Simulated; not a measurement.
ZnO (rock salt, space group No. 225), r²SCAN (plane waves, PAW): ε∞ = 4.77, cell volume 19.43 Å³. Infrared-active transverse modes:

```
ω_TO (cm⁻¹)  oscillator strength S_xx (e²/amu)
-----------  ---------------------------------
240.1                                   0.4481
```

Problem. Compute the static dielectric constant.

Solution. Each mode adds (4.921e7/V) S/ω²: 19.68. So ε0 = 24.4.

Problem. What LO frequency does the Lyddane–Sachs–Teller relation give?

Solution. ω_LO = ω_TO √(ε0/ε∞) = 544 cm⁻¹.

Space group Fm-3m (rock salt). This is a known high-pressure phase of the composition, computed here at zero pressure and temperature. Symmetry was held in the r²SCAN relaxation; of distortions, only those at the zone centre were tested. The volume moved by 16 % from the start of the relaxation.

Potentials: the later of the program's two PAW sets.
